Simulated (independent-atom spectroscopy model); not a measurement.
X-ray reflectivity of Rh / TaN / SiC

Model calculation of the specular X-ray reflectivity by Parratt recursion with Névot-Croce roughness and Henke factors; no beam divergence or background; θ is the grazing angle of incidence, not 2θ. Photon energy 8047.8 eV; layers from the top.

```
layer  density (g/cm³)  thickness (nm)  roughness of its top (nm)
   Rh            11.98            9.81                       0.53
  TaN            12.41             2.1                        0.7
  SiC             3.21       substrate                        0.7
```

```
θ (°)  log₁₀ R
  0.1    -0.02
 0.15    -0.02
  0.2    -0.03
 0.25    -0.05
  0.3    -0.06
 0.35    -0.09
  0.4    -0.13
 0.45    -0.23
  0.5    -0.45
 0.55    -0.97
  0.6    -1.81
 0.65    -1.62
  0.7    -1.49
 0.75    -1.62
  0.8    -1.96
 0.85    -2.48
  0.9    -2.75
 0.95    -2.52
    1    -2.42
 1.05    -2.49
  1.1    -2.72
 1.15    -3.09
  1.2    -3.44
 1.25    -3.36
  1.3    -3.19
 1.35    -3.17
  1.4    -3.28
 1.45    -3.52
  1.5    -3.89
 1.55    -4.14
  1.6    -4.03
 1.65    -3.88
  1.7    -3.86
 1.75    -3.95
  1.8    -4.17
 1.85    -4.50
  1.9    -4.78
 1.95    -4.75
    2    -4.61
 2.05    -4.57
  2.1    -4.64
 2.15    -4.81
  2.2    -5.06
 2.25    -5.32
  2.3    -5.41
 2.35    -5.36
  2.4    -5.32
 2.45    -5.37
  2.5    -5.49
 2.55    -5.68
```

The reflectivity stays below one half from 0.5° on. Away from its ends the grid shows 6 minima deeper than 0.02 in log₁₀ R, and log₁₀ R is -5.7 at 2.55°.
